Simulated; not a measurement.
A starting guess for SiGe3:

```yaml
crystal:
  lattice:
    - [3.96068, 0.00000, 0.00000]
    - [0.00000, 3.96068, 0.00000]
    - [0.00000, 0.00000, 5.60125]
  atoms:
    - { symbol: Si, position: [0.00000, 0.00000, 0.00000] }
    - { symbol: Ge, position: [0.50000, 0.00000, 0.24747] }
    - { symbol: Ge, position: [0.50000, 0.50000, 0.50000] }
    - { symbol: Ge, position: [0.00000, 0.50000, 0.75253] }
```

Question: What pressure and largest force component does DFT-r²SCAN with PAW potentials find here?

Answer: 0.3 GPa and 0.28 eV/Å.

Question: Cell and atoms are relaxed under the start's symmetry. What changes?

Answer: The volume grows by 0.3 % and the energy changes by -1 meV/atom; space group P-4m2. Structure at the end of this first relaxation, on a coarse k-mesh:
```yaml
crystal:
  lattice:
    - [3.96928, 0.00000, 0.00000]
    - [0.00000, 3.96928, 0.00000]
    - [0.00000, 0.00000, 5.59525]
  atoms:
    - { symbol: Si, position: [0.00000, 0.00000, 0.00000] }
    - { symbol: Ge, position: [0.50000, 0.00000, 0.24426] }
    - { symbol: Ge, position: [0.50000, 0.50000, 0.50000] }
    - { symbol: Ge, position: [0.00000, 0.50000, 0.75574] }
```

The start of the workflow was typed in or built on a structure type; neither database checked (COD, Materials Project) lists it. Its standing as an ambient phase is unchecked. The r²SCAN relaxation kept the symmetry of its start; its stability against distortions is not shown here.

Potentials: the later of the program's two PAW sets.
